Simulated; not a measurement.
K2PtCl6:
```
CELL_PARAMETERS angstrom
      0.00000     4.96879     4.96879
      4.96879     0.00000     4.96879
      4.96879     4.96879     0.00000
ATOMIC_POSITIONS crystal
  K  0.25000 0.25000 0.25000
  K  0.75000 0.75000 0.75000
  Pt 0.00000 0.00000 0.00000
  Cl 0.76671 0.23329 0.23329
  Cl 0.23329 0.76671 0.76671
  Cl 0.23329 0.76671 0.23329
  Cl 0.76671 0.23329 0.76671
  Cl 0.23329 0.23329 0.76671
  Cl 0.76671 0.76671 0.23329
```

This is the HSE06-relaxed structure.

Question: All from plane-wave PAW HSE06, unless another level is named. Estimate the band gap.

Answer: 3.33 eV (direct).

Question: Predict the valence-band maximum.

Answer: at X.

Space group Fm-3m. The cell is a constructed one: a structure type filled with these elements; the Crystallography Open Database files this formula in space group No. 225, but the cells were not matched. Its standing as an ambient phase is unchecked. The HSE06 relaxation kept the symmetry of its start; its stability against distortions is not shown here. No spin polarisation was allowed. The hybrid was solved on a coarse mesh, the path and, where they were found, the r²SCAN edge points; its band edges are the extreme levels among these. Scalar-relativistic: spin–orbit coupling is off unless named, which matters more the heavier the elements.

Potentials: the later of the program's two PAW sets.
